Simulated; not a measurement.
Formation energies in the B–Ti system, lowest calculated structure of each composition. Computed with PBEsol (plane waves to 420 eV, PAW, scalar-relativistic). Element references, the lowest calculated here: B (R-3m), Ti (P6₃/mmc).

```csv
phase,x(Ti),space group,E_f (eV/atom)
B,0.000,R-3m,0.00
TiB3,0.250,I4/mmm,0.17
TiB2,0.333,P6/mmm,-1.13
TiB,0.500,Fm-3m,-0.35
Ti,1.000,P6₃/mmc,0.00
```

Construct the convex hull: which compounds lie on it, and how far above it are the others?

For TiB, TiB3 a lower structure may exist, so the energies are upper bounds and are not judged. On the hull: TiB2. TiB 0.50; TiB3 1.02 eV/atom above.

Hull of the energies calculated here, no anion corrections, zero temperature, no zero-point energy; an uncalculated phase could lie lower. Values are rounded to 0.01 eV/atom. Not shown to be the ambient phase of their composition (a lower form may be missing, and a cell relaxed within its start's symmetry can be a saddle point): TiB (Fm-3m), TiB3 (I4/mmm). The compounds carry no spin polarisation.
